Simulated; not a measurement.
NaNbO$_{3}$ (cubic perovskite)

```
CELL_PARAMETERS angstrom
      7.82910     0.00000     0.00000
      3.91455     3.91455     0.00000
      0.00000     0.00000     3.91455
ATOMIC_POSITIONS crystal
  Na 0.00000 0.00000 0.00000
  Na 0.50000 0.00000 0.00000
  Nb 0.00000 0.50000 0.50000
  Nb 0.50000 0.50000 0.50000
  O  0.00000 0.50000 0.00000
  O  0.50000 0.50000 0.00000
  O  0.75000 0.50000 0.50000
  O  0.25000 0.50000 0.50000
  O  0.25000 0.00000 0.50000
  O  0.75000 0.00000 0.50000
```

The atoms are displaced by Q × the pattern below (from a DFPT mode at M = (0.5, 0.5, 0.0), largest move 1; Q in Å), at fixed cell. (q is in reciprocal vectors of the primitive cell; the cell shown is doubled to hold the pattern.)

```json
[
 {"atom": "O7", "x": "0.000", "y": "1.000", "z": "0.000"},
 {"atom": "O8", "x": "0.000", "y": "-1.000", "z": "0.000"},
 {"atom": "O9", "x": "1.000", "y": "0.000", "z": "0.000"},
 {"atom": "O10", "x": "-1.000", "y": "0.000", "z": "0.000"}
]
```

Atoms not listed stay in place.

Method: LDA (plane waves to 420 eV, PAW, scalar-relativistic). k mesh 9×9×9 (Γ-centred), Fermi-Dirac smearing 0.05 eV. NaNbO3 is run without spin polarisation. NaNbO3 was relaxed with its symmetry unable to fall. This is a high-temperature form of NaNbO3.

```json
[
 {"Q (Å)": "-0.100", "−dE/dQ from forces (eV/Å)": "3.993"},
 {"Q (Å)": "-0.083", "−dE/dQ from forces (eV/Å)": "3.306"},
 {"Q (Å)": "-0.067", "−dE/dQ from forces (eV/Å)": "2.632"},
 {"Q (Å)": "-0.050", "−dE/dQ from forces (eV/Å)": "1.965"},
 {"Q (Å)": "-0.033", "−dE/dQ from forces (eV/Å)": "1.306"},
 {"Q (Å)": "-0.017", "−dE/dQ from forces (eV/Å)": "0.652"},
 {"Q (Å)": "0.000", "−dE/dQ from forces (eV/Å)": "0.000"},
 {"Q (Å)": "0.017", "−dE/dQ from forces (eV/Å)": "-0.652"},
 {"Q (Å)": "0.033", "−dE/dQ from forces (eV/Å)": "-1.306"},
 {"Q (Å)": "0.050", "−dE/dQ from forces (eV/Å)": "-1.965"},
 {"Q (Å)": "0.067", "−dE/dQ from forces (eV/Å)": "-2.632"},
 {"Q (Å)": "0.083", "−dE/dQ from forces (eV/Å)": "-3.306"},
 {"Q (Å)": "0.100", "−dE/dQ from forces (eV/Å)": "-3.993"}
]
```

Q: What harmonic wavenumber does the curvature at Q = 0 give?

A: 408 cm⁻¹. E″ = 39.10 eV/Å², M = Σ mᵢ|uᵢ|² = 64.0 u, ν̃ = 521.5·√(|E″|/M).

(For displaced atoms, the force is minus the slope of the energy, and its curvature is a force constant, which sets phonon frequencies.)
